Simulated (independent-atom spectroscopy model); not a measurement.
Ion backscattering of Ba₂SmMoO₆

Material: Ba₂SmMoO₆, density 6.72 g/cm³ (from a cell in the Crystallography Open Database). Calculated for a thin film: kinematic factor at the mean atomic weight, Rutherford cross section in the laboratory frame with L'Ecuyer screening, area = atoms × cross section. Energy loss, isotope splitting and nuclear resonances are left out, resolution is ideal, and atoms about as light as the ion give no peak.

Input settings:

```yaml
task: "rbs"
elements: ["Ba", "Sm", "Mo", "O"]
counts: [2, 1, 1, 6]
density: 6.72   # g/cm^3
ion: "Li"
ion_energy: 2.0   # MeV
scattering_angle: 165   # deg
```

Conditions: 2 MeV ⁷Li ions, scattering angle 165°.

```tsv
energy (keV)	assignment	relative intensity	kinematic factor	cross section (b/sr)
314	O	4.1	0.1570	0.127
1499	Mo	28.1	0.7497	5.21
1636	Ba	100.0	0.8179	9.26
1665	Sm	61.2	0.8323	11.3
```

Problem. How do the shares of the listed intensity compare with the atomic fractions?

Solution. Ba: 51.7 % of the intensity, 20.0 % of the atoms; Sm: 31.6 % of the intensity, 10.0 % of the atoms; Mo: 14.5 % of the intensity, 10.0 % of the atoms; O: 2.1 % of the intensity, 60.0 % of the atoms. The Rutherford cross section grows roughly as Z².
